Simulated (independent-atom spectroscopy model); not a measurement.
# Angle-resolved photoemission from 1 nm MgF₂ on SiO₂

Calculated: angle-resolved photoelectron peak ratio of a uniform film on a substrate, with effective attenuation lengths from TPP-2M inelastic mean free paths (nominal band gaps) corrected for elastic scattering by the single-scattering albedo, Dirac-Hartree-Slater cross sections, magic-angle geometry in the dipole approximation. Angles are from the surface normal. Film MgF₂ (2.98 g/cm³) on SiO₂ (2.2 g/cm³), photon energy 1486.7 eV, peaks Mg 1s (film) and O 1s (substrate).

Attenuation lengths: 0.687 nm for the film peak in the film, 2.51 nm for the substrate peak in the film and 2.59 nm in the substrate.

The ratio is R = R∞·[1 − exp(−d/(L_f cos θ))]/exp(−d/(L_s cos θ)), with L_f and L_s the first two lengths and R∞ = 0.6804 the ratio of the bulk signals, which holds the third.

| emission angle (°) | film/substrate ratio |
| --- | --- |
| 0 | 0.777 |
| 10 | 0.787 |
| 20 | 0.819 |
| 30 | 0.878 |
| 40 | 0.974 |
| 45 | 1.04 |
| 50 | 1.13 |
| 55 | 1.26 |
